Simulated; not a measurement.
TiS$_{2}$ (CdI2 type)

```
CELL_PARAMETERS angstrom
      3.41038     0.00000     0.00000
     -1.70519     2.95348     0.00000
      0.00000     0.00000     5.74177
ATOMIC_POSITIONS crystal
  Ti 0.00000 0.00000 0.00000
  S  0.33333 0.66667 0.24494
  S  0.66667 0.33333 0.75506
```

The volume is varied about the relaxed value V₀ at fixed cell shape. The atoms relax within the cell's symmetry.

These are r2SCAN+rVV10 (plane waves to 500 eV, PAW, scalar-relativistic) values and carry that method's errors. k mesh 16×16×8 (Γ-centred), Fermi-Dirac smearing 0.05 eV. Energies are smeared free energies. Stress and pressure are positive under compression. With the shape held, the modulus is that of even scaling; a crystal free to change shape is softer. The PAW data are the program's earlier set. TiS2 is run without spin polarisation. TiS2 was relaxed with its symmetry unable to fall. The zero of ΔE is the relaxed starting cell. The last digit holds for this mesh only.

```
V (Å³/atom)  ΔE (meV/atom)
-----------  -------------
18.121                12.1
18.314                 8.2
18.507                 5.2
18.700                 2.9
18.892                 1.3
19.085                 0.3
19.278                 0.0
19.471                 0.3
19.664                 1.2
19.856            withheld
20.049                 4.5
20.242                 7.0
20.435                 9.9
```

Problem. Fit a third-order Birch-Murnaghan form (E₀, V₀, B₀, B₀′ free) to the given rows and predict ΔE at V = 19.856.

Solution. Least squares on the 12 given rows: ΔE = E₀ + (9V₀B₀/16)·y²·[2 + (B₀′ − 4)y], y = (V₀/V)^(2/3) − 1, with V₀ = 19.280 Å³/atom, B₀ = 50.28 GPa (160.2 GPa = 1 eV/Å³; the term in eV is multiplied by 1000), B₀′ = 3.83, E₀ = 0.01 meV/atom; root-mean-square residual 0.02 meV/atom. At 19.856 the fit gives 2.6 meV/atom; the calculation gives 2.6 meV/atom, the same to the digits shown. For the pressure the fit gives -1.4 GPa against the computed -1.4 GPa.

(A scan under strain: stresses follow from slopes of the energy per volume, elastic moduli from its curvatures.)
